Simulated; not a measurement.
Space group P4₂/mnm (No. 136); a = b = 8.843 Å, c = 4.684 Å, α = β = γ = 90.00°

```json
[
 {"atom": "Cu", "site": "8i", "symmetry": "m..", "x": "0.1333", "y": "0.5380", "z": "0.0000"},
 {"atom": "Cu", "site": "8i", "symmetry": "m..", "x": "0.0667", "y": "0.2646", "z": "0.0000"},
 {"atom": "Cu", "site": "8j", "symmetry": "..m", "x": "0.3183", "y": "0.3183", "z": "0.2494"},
 {"atom": "Cu", "site": "4g", "symmetry": "m.2m", "x": "0.0986", "y": "0.0986", "z": "0.5000"},
 {"atom": "Cu", "site": "2a", "symmetry": "m.mm", "x": "0.0000", "y": "0.0000", "z": "0.0000"}
]
```

Primitive lattice vectors (Å):
```
8.8432  0.0000  0.0000
0.0000  8.8432  0.0000
0.0000  0.0000  4.6844
```

### Question
Give the reciprocal lattice vectors (with 2π) and the volume of the Brillouin zone.

### Answer
rows in 1/Å:
```
0.7105  0.0000  0.0000
0.0000  0.7105  0.0000
0.0000  0.0000  1.3413
```

Zone volume 0.6771 Å⁻³.

### Question
How many irreducible k-points remain of a Γ-centred 4×4×6 mesh, with time reversal?

### Answer
24 of 96.

The structure was relaxed: PBE, not spin-polarised, no dispersion term. These elements were put into this structure type; it need not be a real phase. Worked out with spglib and pymatgen to 0.01 Å.
